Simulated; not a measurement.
According to the unnamed program at the LDA level (PAW), HfO2 in the orthorhombic phase (Pnma; Hf on 4c, O on 4c, O on 4c) relaxes to a = 5.486 Å, b = 3.256 Å, c = 6.397 Å. O on 4c has 4 nearest neighbours from 2.10 Å (tetrahedral). Against the elements it lies at -3.61 eV/atom, with no fitted shifts.

The Kohn–Sham gap is 3.24 eV (direct). The valence maximum lies at Γ and the conduction minimum at Γ. The electron mass is 0.57, 0.64, 1.7 mₑ (principal values). The hole mass is 0.47, 1.4, 3.1 mₑ (principal values).

The bulk modulus is 274 GPa. The elastic constants imply a Debye temperature near 487 K. Born charges are Hf +4.97, O -2.51 to -2.47 e. Without the LO–TO term the highest mode at Γ lies at 707 cm⁻¹.

The workflow started from a Materials Project entry (that database holds measured and hypothetical structures alike); the Crystallography Open Database copy checked does not list it. It is not the phase usual at ambient conditions (space group No. 14, 29). The cell was relaxed with LDA under the symmetry of its start; of distortions, only those at the zone centre were tested. The run is not spin-polarised. The references are the lowest solids computed at this level, not always the standard phases (solids in place of the gases). Scalar-relativistic: spin–orbit coupling is off unless named, which matters more the heavier the elements.

Potentials: the later of the program's two PAW sets.
